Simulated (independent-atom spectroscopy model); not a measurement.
# Ion backscattering of Rb₃NiF₇

Material: Rb₃NiF₇, density 4.079 g/cm³ (from a DFT-relaxed cell). Calculated for a thin film: kinematic factor at the mean atomic weight, Rutherford cross section in the laboratory frame with L'Ecuyer screening, area = atoms × cross section. Energy loss, isotope splitting and nuclear resonances are left out, resolution is ideal, and atoms about as light as the ion give no peak.

Conditions: 1 MeV ⁴He ions, scattering angle 170°.

```csv
energy (keV),assignment,relative intensity,kinematic factor,cross section (b/sr)
428,F,12.8,0.4278,0.389
763,Ni,19.1,0.7625,4.05
830,Rb,100.0,0.8302,7.08
```

Q: How do the shares of the listed intensity compare with the atomic fractions?

A: Rb: 75.8 % of the intensity, 27.3 % of the atoms; Ni: 14.5 % of the intensity, 9.1 % of the atoms; F: 9.7 % of the intensity, 63.6 % of the atoms. The Rutherford cross section grows roughly as Z².
